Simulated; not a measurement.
CmPdGe in the BaPtSb-type structure

Computed with an electronic-structure code (plane waves, PAW, 420 eV cutoff): PBEsol, scalar-relativistic, collinear spin, Γ-centred 8×8×8 mesh, 0.05 eV Gaussian smearing. The datasets are the program's generated set soft_2.

```
Cm Pd Ge
1.0
     4.40550    0.00000    0.00000
    -2.20275    3.81527    0.00000
     0.00000    0.00000    3.52656
Cm Pd Ge
1 1 1
Cartesian
  0.0000 0.0000 0.0000
  2.2027 1.2718 1.7633
  0.0000 2.5435 1.7633
```

The cell came from substitution into a structure type; whether the compound takes it is for experiment to say.

Magnetic state: ferromagnetic, site spin moments Cm 6.67 μB.

Question: Which orbitals carry the states at the Fermi level, and how many states are there?

Answer: Within 0.1 eV of it: Cm 6d 35 %, Ge 4p 32 %, Cm 5f 17 % (shares among the projected shells). The density of states at the Fermi level is about 1.4 states/eV per cell, averaged over 0.3 eV.

Density of states (tetrahedra, averaged over 0.5 eV; states/eV per cell of 3 atoms; energy in eV from the Fermi level; projections on Löwdin-orthogonalised atomic orbitals, summed over sites):

```
    E  total  Cm 5f up  Cm 5f down  Pd 4d up  Pd 4d down  Ge 4p  Cm 6d up  Cm 6d down
-5.60    0.0       0.0         0.0       0.0         0.0    0.0       0.0         0.0
-5.10    1.0       0.0         0.0       0.2         0.1    0.3       0.1         0.0
-4.60    3.3       0.1         0.0       0.8         0.8    0.9       0.2         0.2
-4.10    3.7       0.2         0.0       1.3         1.0    0.6       0.2         0.2
-3.60    6.0       0.5         0.0       2.4         2.2    0.4       0.2         0.1
-3.10    6.6       1.3         0.0       1.6         2.8    0.3       0.2         0.2
-2.60   11.7       9.3         0.0       0.7         0.9    0.3       0.2         0.1
-2.10    4.0       2.1         0.0       0.9         0.3    0.2       0.1         0.1
-1.60    2.3       0.2         0.0       0.4         0.4    0.5       0.2         0.2
-1.10    2.4       0.1         0.1       0.3         0.3    0.9       0.3         0.3
-0.60    2.0       0.1         0.1       0.2         0.2    0.8       0.3         0.2
-0.10    1.5       0.0         0.2       0.1         0.1    0.5       0.3         0.2
 0.40    2.0       0.0         0.5       0.1         0.0    0.3       0.5         0.3
 0.90    5.9       0.0         4.7       0.1         0.1    0.2       0.3         0.3
 1.40    8.9       0.0         7.0       0.1         0.2    0.4       0.6         0.4
 1.90    1.5       0.0         0.5       0.0         0.1    0.2       0.2         0.4
 2.40    1.3       0.0         0.2       0.0         0.1    0.2       0.2         0.4
 2.90    1.0       0.0         0.0       0.1         0.0    0.1       0.5         0.1
 3.40    2.1       0.0         0.0       0.1         0.0    0.2       1.1         0.2
 3.90    2.1       0.0         0.1       0.0         0.0    0.2       0.7         0.6
 4.40    2.8       0.0         0.1       0.0         0.1    0.3       0.6         1.0
 4.90    1.8       0.0         0.0       0.0         0.0    0.2       0.4         0.6
```

Without a U the 5f levels of Cm lie too near the Fermi level, so their share of the states there, and what hangs on it, is overstated. Spin–orbit coupling, which matters for such heavy elements, is left out. The run wasn't fully tested for a lower electronic state. Site moments are of spin, integrated over atomic spheres. No antiparallel order was tried.

A run of the calculation behind this (3 atoms in its input, 2 SCF iterations) took 19 s (wall time) on 4 threads of Intel Xeon 6975P-C (Granite Rapids), with a peak memory of 0.75 GiB. Command: `dft run input.yaml --threads 4 --pin off --max-ram 4096MiB --backend cpu --events-out ev --progress --plain --runs-dir out`. The host was shared, so the time is rough. The program was a development build.
